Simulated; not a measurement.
Input:

Input:
```yaml
crystal:
  lattice:
    - [1.6504523004, -5.5088256133, 0.0]
    - [1.6504523004, 5.5088256133, 0.0]
    - [0.0, 0.0, 4.556777754]
  atoms:
    - { symbol: P, position: [0.4046262394, 0.5953737606, 0.5884966204] }
    - { symbol: P, position: [0.5953737606, 0.4046262394, 0.4115033796] }
    - { symbol: P, position: [0.9046262394, 0.0953737606, 0.9115033796] }
    - { symbol: P, position: [0.0953737606, 0.9046262394, 0.0884966204] }
kpoints:
  mp_grid: { grid: [9, 9, 6] }
hamiltonian:
  xc: r2scan
  pseudopotentials: { kind: paw }
scf:
  occupations: { method: gaussian, width: 0.01 }
relax:
  f_tol: 0.01
  max_steps: 60
  cell: { stress_tol: 0.008 }
output: { eigenvalues: true }
```

Output (shortened):

```
Pseudopotential: P, paw, valence charge 5
Functional definition: r2SCAN
Crystal: 4 atoms, lattice volume = 82.861 Å³
Basis set: ecut = 500 eV, 2107 PW (Γ), exchange–correlation on 180×180×144 points (64 copies of the dense FFT grid, shifted against one another)
Bands: 14, of which v1, the nominal top of the filled ones, is band 10 counted from 1 (9 counted from 0)
Symmetry: 8 space group operations
Space group: Cmce (ITA 64), of the structure as read, at distance tolerance 4.4e-5 Å
k-points: 100 of 486
SCF iter   1: F=—  HF=-3036.626704 eV  |F-HF|=—  |Δ(HF+E_count)|=         —  Δρ=4.63e-3  dr2=2.13e-2  dr2_τ=3.24e-2  ethr=1.77e-3  ⟨swp⟩=7.9  Hψ=10650  notcnv=0
preconditioner: auto → none
SCF iter   2: F=—  HF=-3036.656220 eV  |F-HF|=—  |Δ(HF+E_count)|=   2.95e-2  Δρ=2.25e-3  dr2=3.41e-3  dr2_τ=1.21e-4  ethr=1.07e-4  ⟨swp⟩=3.7  Hψ=4049  notcnv=0
SCF iter   3: F=—  HF=-3036.656115 eV  |F-HF|=—  |Δ(HF+E_count)|=   1.05e-4  Δρ=1.08e-3  dr2=7.60e-4  dr2_τ=2.11e-5  ethr=1.71e-5  ⟨swp⟩=3.0  Hψ=2776  notcnv=0
SCF iter   4: F=—  HF=-3036.656122 eV  |F-HF|=—  |Δ(HF+E_count)|=   7.23e-6  Δρ=2.56e-4  dr2=4.03e-5  dr2_τ=1.68e-6  ethr=3.80e-6  ⟨swp⟩=2.1  Hψ=2542  notcnv=0
SCF iter   5: F=—  HF=-3036.656145 eV  |F-HF|=—  |Δ(HF+E_count)|=   2.29e-5  Δρ=4.97e-5  dr2=1.54e-6  dr2_τ=5.92e-8  ethr=2.01e-7  ⟨swp⟩=2.8  Hψ=2867  notcnv=0
SCF iter   6: F=-3036.656146 eV  HF=-3036.656146 eV  |F-HF|=2.32e-8  |Δ(HF+E_count)|=   9.63e-7  Δρ=6.90e-6  dr2=2.65e-8  dr2_τ=1.10e-9  ethr=5.00e-10  ⟨swp⟩=5.1  Hψ=8631  notcnv=0
SCF 1 converged in 6 iterations: F = -3036.656146 eV  dr2 = 2.65e-8
relax step   1: F+E_penalty+E_count = -3036.65614636 eV  Δ(F+E_penalty+E_count) = +0.000e0 eV  max|allowed force component| = 3.555e-3 eV/Å  Δτ_max = 0.0000 Å  P = -0.004 GPa  Ω = 82.861 Å³  (6 SCF iters, dr2 threshold 1.00e-7 eV, accepted)
Crystal: 4 atoms, lattice volume = 82.827 Å³
iter 1 solved again at ethr=9.53e-9 eV; its pass at ethr=3.10e-3 eV (dr2=1.91e-6 eV) is discarded
SCF iter   1: F=—  HF=-3036.656149 eV  |F-HF|=—  |Δ(HF+E_count)|=         —  Δρ=4.35e-5  dr2=1.80e-6  dr2_τ=7.14e-7  ethr=9.53e-9  ⟨swp⟩=3.9  Hψ=11573  notcnv=0
preconditioner: auto → none
SCF iter   2: F=—  HF=-3036.656151 eV  |F-HF|=—  |Δ(HF+E_count)|=   1.84e-6  Δρ=1.91e-5  dr2=1.93e-7  dr2_τ=4.84e-9  ethr=9.00e-9  ⟨swp⟩=2.0  Hψ=2216  notcnv=0
SCF iter   3: F=—  HF=-3036.656151 eV  |F-HF|=—  |Δ(HF+E_count)|=   5.60e-8  Δρ=7.09e-6  dr2=3.96e-8  dr2_τ=7.36e-10  ethr=9.66e-10  ⟨swp⟩=2.2  Hψ=2220  notcnv=0
SCF iter   4: F=—  HF=-3036.656151 eV  |F-HF|=—  |Δ(HF+E_count)|=   6.60e-9  Δρ=2.70e-6  dr2=8.61e-9  dr2_τ=1.51e-10  ethr=1.98e-10  ⟨swp⟩=2.4  Hψ=2389  notcnv=0
SCF iter   5: F=-3036.656151 eV  HF=-3036.656151 eV  |F-HF|=5.82e-11  |Δ(HF+E_count)|=  1.64e-10  Δρ=6.13e-7  dr2=2.04e-10  dr2_τ=3.16e-12  ethr=1.55e-11  ⟨swp⟩=6.3  Hψ=6632  notcnv=0
SCF 2 converged in 5 iterations: F = -3036.656151 eV  dr2 = 2.04e-10
relax step   2: F+E_penalty+E_count = -3036.65615064 eV  Δ(F+E_penalty+E_count) = -4.279e-6 eV  max|allowed force component| = 3.922e-3 eV/Å  Δτ_max = 0.0004 Å  P = +0.009 GPa  Ω = 82.827 Å³  energy of the carried Pulay correction = +3.290e-6 eV  (5 SCF …
Crystal: 4 atoms, lattice volume = 82.840 Å³
iter 1 solved again at ethr=1.46e-9 eV; its pass at ethr=3.10e-3 eV (dr2=2.92e-7 eV) is discarded
SCF iter   1: F=—  HF=-3036.656151 eV  |F-HF|=—  |Δ(HF+E_count)|=         —  Δρ=1.58e-5  dr2=2.63e-7  dr2_τ=9.12e-8  ethr=1.46e-9  ⟨swp⟩=3.9  Hψ=11653  notcnv=0
preconditioner: auto → none
SCF iter   2: F=—  HF=-3036.656152 eV  |F-HF|=—  |Δ(HF+E_count)|=   2.97e-7  Δρ=7.06e-6  dr2=3.13e-8  dr2_τ=7.38e-10  ethr=1.32e-9  ⟨swp⟩=2.1  Hψ=2215  notcnv=0
SCF iter   3: F=—  HF=-3036.656152 eV  |F-HF|=—  |Δ(HF+E_count)|=   8.13e-9  Δρ=3.09e-6  dr2=7.84e-9  dr2_τ=1.51e-10  ethr=1.56e-10  ⟨swp⟩=2.1  Hψ=2156  notcnv=0
SCF iter   4: F=-3036.656152 eV  HF=-3036.656152 eV  |F-HF|=1.18e-10  |Δ(HF+E_count)|=  8.42e-10  Δρ=1.16e-6  dr2=1.03e-9  dr2_τ=2.38e-11  ethr=6.91e-12  ⟨swp⟩=4.4  Hψ=7350  notcnv=0
SCF 3 converged in 4 iterations: F = -3036.656152 eV  dr2 = 1.03e-9
relax step   3: F+E_penalty+E_count = -3036.65615169 eV  Δ(F+E_penalty+E_count) = -1.050e-6 eV  max|allowed force component| = 1.041e-3 eV/Å  Δτ_max = 0.0001 Å  P = +0.000 GPa  Ω = 82.840 Å³  energy of the carried Pulay correction = +2.053e-6 eV  (4 SCF …
Crystal: 4 atoms, lattice volume = 82.840 Å³
iter 1 solved again at ethr=1.17e-6 eV; its pass at ethr=3.10e-3 eV (dr2=2.33e-4 eV) is discarded
SCF iter   1: F=—  HF=-3036.656141 eV  |F-HF|=—  |Δ(HF+E_count)|=         —  Δρ=1.79e-6  dr2=1.37e-9  dr2_τ=1.27e-10  ethr=1.17e-6  ⟨swp⟩=4.2  Hψ=15273  notcnv=0
preconditioner: auto → none
SCF iter   2: F=—  HF=-3036.656150 eV  |F-HF|=—  |Δ(HF+E_count)|=   8.80e-6  Δρ=1.08e-6  dr2=7.44e-10  dr2_τ=4.96e-11  ethr=6.87e-12  ⟨swp⟩=5.1  Hψ=4609  notcnv=0
SCF iter   3: F=—  HF=-3036.656150 eV  |F-HF|=—  |Δ(HF+E_count)|=  1.18e-11  Δρ=6.64e-7  dr2=1.69e-10  dr2_τ=6.69e-12  ethr=3.72e-12  ⟨swp⟩=2.5  Hψ=2103  notcnv=0
SCF iter   4: F=—  HF=-3036.656150 eV  |F-HF|=—  |Δ(HF+E_count)|=  1.02e-10  Δρ=2.56e-7  dr2=5.73e-11  dr2_τ=1.26e-12  ethr=1.00e-12  ⟨swp⟩=2.6  Hψ=2475  notcnv=0
SCF iter   5: F=—  HF=-3036.656150 eV  |F-HF|=—  |Δ(HF+E_count)|=  4.09e-12  Δρ=3.62e-8  dr2=3.20e-12  dr2_τ=9.01e-14  ethr=1.00e-12  ⟨swp⟩=2.5  Hψ=2132  notcnv=0
SCF iter   6: F=-3036.656150 eV  HF=-3036.656150 eV  |F-HF|=0.00e0  |Δ(HF+E_count)|=  2.27e-12  Δρ=1.18e-8  dr2=1.33e-13  dr2_τ=4.53e-15  ethr=1.00e-12  ⟨swp⟩=6.7  Hψ=7418  notcnv=0
SCF 4 converged in 6 iterations: F = -3036.656150 eV  dr2 = 1.33e-13
relax step   4: F+E_penalty+E_count = -3036.65614974 eV  Δ(F+E_penalty+E_count) = +1.941e-6 eV  max|allowed force component| = 1.046e-3 eV/Å  Δτ_max = 0.0000 Å  P = +0.000 GPa  Ω = 82.840 Å³  stress off target by 5.83e-3 GPa  SCF on the basis re-selected at …
basis re-selected at this cell: Δ(F+E_penalty+E_count) = +1.941e-6 eV, ΔP = +0.000 GPa vs the last step
the relaxation is at rest under the 8 symmetry operations that the run kept from its start: a minimum is not shown …
SCF converged after 6 iterations
Free energy (F): -3036.656150 eV
Harris-Foulkes:  -3036.656150 eV  (|F-HF|=0.00e0)
Internal energy: -3036.656150 eV  (E = F + TS)
E sigma→0 (E₀):  -3036.656150 eV
Fermi energy:    6.759696 eV
--- Per-component energies (eV) ---
  E_band       = -9.993269
  E_kinetic    = 279.280472
  E_local      = -345.514939  (includes V_loc(G=0)·N_el)
  E_nonlocal   = 133.177446
  E_hartree    = 100.902507
  E_xc         = -232.578137
  E_vxc        = -259.466876  (∫ρ·V_xc dr)
  E_paw        = -2303.040224  (= ΣΔE_a)
  E_vpaw       = -31.346941  (= ΣTr[D̂ρ^β])
  E_aug_tail   = 0.000002  (compensation charges beyond the density's cutoff)
  E_vtau       = 12.072547  (kinetic-family band-sum trace: ∫τ·v_τ [+ j·A + Jᵃ·Aᵃ] dr)
  E_ewald      = -668.519908
  E_core_change = -0.363369  (= ΣΔE_core)
  E_smearing   =  0.000000  (= −TS)
  E_closure    =  0.000000  (closes the sum)
  Σ components = -3036.656150   (vs F -3036.656150, Δ=0.00e0)
  [band-id]    e_kinetic+e_local+e_nonlocal+2·e_hartree+e_vxc+e_vpaw+e_augmentation_tail+e_vtau = -9.993274   (vs E_band -9.993269, Δ=-4.42e-6)
--- Forces (eV/Å), atoms counted from 1 ---
  atom   1  P      0.00000000     0.00068708     0.00104597
  atom   2  P      0.00000000    -0.00068708    -0.00104597
  atom   3  P      0.00000000     0.00068708    -0.00104597
  atom   4  P      0.00000000    -0.00068708     0.00104597
  max |Σ_I F_I| component: 2.17e-19 eV/Å
--- Stress (GPa, compression-positive) ---
       -0.002593       0.000000       0.000000
        0.000000       0.005829       0.000000
        0.000000       0.000000      -0.003056
  P = ⅓ Tr σ = 0.0001 GPa (0.001 kbar)
--- Band table (eV; the first three rows and the last of 100) ---
  k-point 0: bands = ["-9.9053", "-7.0509", "-3.6067", "-0.4039", "1.5087", "1.5594", "2.3612", "3.7608", "3.9343", "5.3942", "7.3251", "7.8881", "8.7738", "9.6001"]
  k-point 1: bands = ["-9.7582", "-7.2935", "-3.5736", "-0.7081", "1.1988", "2.1260", "2.4693", "3.8510", "4.4939", "4.5768", "7.9225", "8.4274", "8.5539", "9.4617"]
  k-point 2: bands = ["-9.3319", "-7.9235", "-3.2770", "-1.6224", "1.3749", "2.7700", "3.1885", "3.4669", "3.5896", "5.4865", "8.1575", "8.2701", "9.3770", "9.9556"]
  k-point 99: bands = ["-8.6262", "-8.6262", "-3.0605", "-3.0605", "3.1639", "3.1639", "3.6136", "3.6136", "4.6167", "4.6167", "8.2757", "8.2757", "9.5061", "9.5061"]
--- Relaxed structure (3 steps of the walk, 3 accepted, 1 SCFs on fresh bases) ---
  F+E_penalty+E_count = -3036.65614974 eV   max|allowed force component| = 1.046e-3 eV/Å   (the final SCF, on the basis selected at the relaxed cell)
  cell:  # Å, volume = 82.8400 Å³
    - [1.6501764138564703, -5.5085950642605575, 0.0]
    - [1.6501764138564703, 5.5085950642605575, 0.0]
    - [0.0, 0.0, 4.5565803749655895]
  atoms:
    - { symbol: P, position: [0.4046013817086228, 0.5953986182913774, 0.5884727314640906] }
    - { symbol: P, position: [0.5953986182913774, 0.4046013817086228, 0.41152726853590943] }
    - { symbol: P, position: [0.9046013817086229, 0.09539861829137736, 0.9115272685359096] }
    - { symbol: P, position: [0.09539861829137736, 0.9046013817086229, 0.0884727314640906] }
```

Cost: very roughly 60 core-seconds on shared cores.

Symmetry was held in the r²SCAN relaxation. A crystal of weakly bound layers computed without a dispersion correction: the cell and the soft elastic constants depend strongly on that.

Potentials: the later of the program's two PAW sets.

The program is a plane-wave DFT code.
